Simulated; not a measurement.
The start is a relaxed BaTiO3 cell shaken by Gaussian noise of σ = 0.08 Å a coordinate. The cell and all atomic positions are relaxed at zero pressure with PBEsol (plane waves to 420 eV, PAW, scalar-relativistic). The first steps use a coarse 5×5×5 k-mesh.

The start:
```yaml
crystal:
  lattice:
    - [3.07586, 1.77585, 5.86632]
    - [-3.07586, 1.77585, 5.86632]
    - [0.00000, -3.55170, 5.86632]
  atoms:
    - { symbol: Ti, position: [0.23478, 0.26013, 0.24379] }
    - { symbol: Ti, position: [0.76741, 0.72021, 0.73802] }
    - { symbol: Ba, position: [0.99957, 0.01346, 0.98539] }
    - { symbol: Ba, position: [0.50038, 0.49942, 0.48458] }
    - { symbol: O, position: [0.97485, 0.54476, 0.25016] }
    - { symbol: O, position: [0.24837, 0.95019, 0.56014] }
    - { symbol: O, position: [0.51791, 0.27053, 0.96144] }
    - { symbol: O, position: [0.02527, 0.45382, 0.77727] }
    - { symbol: O, position: [0.74741, 0.06183, 0.44503] }
    - { symbol: O, position: [0.46990, 0.76502, 0.02498] }
```

Q: How much energy is released per atom?

A: 0.62 eV/atom.

Q: How does the volume per atom move from start to end?

A: -33.9 %, from 19.23 to 12.70 Å³/atom.

Q: How do the shortest distances between atoms change?

A: The closest pairs of elements (up to four, under 3.6 Å), start → end: O–Ti 1.63 → 1.88 Å; Ba–O 2.51 → 2.76 Å; O–O 2.93 → 2.78 Å; Ba–Ti 3.62 → 3.39 Å.

Q: Is the relaxed structure metallic? Give its gap.

A: 2.32 eV, indirect (valence top at T, conduction bottom at Γ) (no spin-orbit coupling).

Q: What does it relax into? Give the structure.

A: 
Space group R3m, hexagonal axes (No. 160); a = 5.635 Å, b = 5.635 Å, c = 6.926 Å, α = 90.00°, β = 90.00°, γ = 120.00°

```tsv
atom	site	symmetry	x	y	z
Ti	3a	3m	0.0000	0.0000	0.4129
Ba	3a	3m	0.0000	0.0000	0.9019
O	9b	.m	0.1688	0.3376	0.2212
```
(The calculation used a cell of 5 atoms; values per cell refer to that cell.)

Final values are on a 8×8×8 k-mesh of the relaxed cell. The start holds a very short contact (Ti–O 1.63 Å). No spin polarisation in the result.

Of the parent cell (R-3c (No. 167)): it is a generated cell of BaTiO3: the first start was made by placing the elements on the sites of a structure type, and the end was not matched to a known phase here, so it may be hypothetical. Known forms of BaTiO3 include space group No. 99, 221.

The first start was generated by placing the elements on the sites of a structure type. A measured structure of BaTiO3 has the same space group, R3m (No. 160); the sites were not compared with it. Another known form has space group No. 99.
